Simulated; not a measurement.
# Convex hull of Rb–Zn

These are results of an electronic-structure code, DFT PBE, scalar-relativistic, plane waves, PAW, not measurements. Settings: cutoff 420 eV, Γ-centred meshes spaced at most about 0.3 Å⁻¹, and about 0.25 Å⁻¹ or finer for metals (2π included), Gaussian smearing. No spin polarisation.

Energies over the elements count from the elements' standard structures at the same level, with no fitted energy shifts.

These are static total energies at zero pressure.

Database cells and invented structures were relaxed alike (other known phases may be missing); the table has the lowest at each composition (cells that fell apart into unbonded atoms are left out). Materials Project cells can be hypothetical. The lowest database cells of Rb (-0.002) and Zn (-0.004) lie slightly below the reference, and the hull starts from those values.

| phase | lowest structure | reached from | V (Å³/atom) | ΔE_f (eV/atom) | above hull (eV/atom) | gap on mesh (eV) |
| --- | --- | --- | --- | --- | --- | --- |
| Rb3Zn | P6/mmm (No. 191) | Li3N type (P6/mmm) | 72.8 | 0.171 | 0.187 | 0.00 |
| Rb2Zn | I4_1/amd (No. 141) | ThSi2 type (I4_1/amd) | 58.5 | 0.167 | 0.188 | 0.00 |
| Rb3Zn2 | R-3c (No. 167) | Al2S3 type (R-3c) | 55.1 | 0.146 | 0.171 | 0.00 |
| RbZn | P4/mmm (No. 123) | CuAu (L1_0) type (P4/mmm) | 43.3 | 0.244 | 0.275 | 0.00 |
| RbZn2 | P4/nmm (No. 129) | Cu2Sb type (P4/nmm) | 33.1 | 0.063 | 0.103 | 0.00 |
| RbZn3 | Pm-3m (No. 221) | Cu3Au (L1_2) type (Pm-3m) | 29.3 | 0.373 | 0.419 | 0.00 |
| RbZn7 | Fm-3m (No. 225) | CePd7 type (Fm-3m) | 21.7 | 0.414 | 0.466 | 0.00 |
| RbZn13 | Fm-3c (No. 226) | a Materials Project cell | 17.1 | -0.056 | 0.000 | 0.00 |

On the hull of the phases computed: RbZn13.

RbZn2 in this cell would release 103 meV/atom by parting into 28.2 % Rb + 71.8 % RbZn13 (shares of atoms). Rb3Zn2 in this cell would release 171 meV/atom by parting into 56.9 % Rb + 43.1 % RbZn13 (shares of atoms). Rb3Zn in this cell would release 187 meV/atom by parting into 73.1 % Rb + 26.9 % RbZn13 (shares of atoms). Some structure types and database cells were kept out of the candidates from the start, so a known form may be missing.
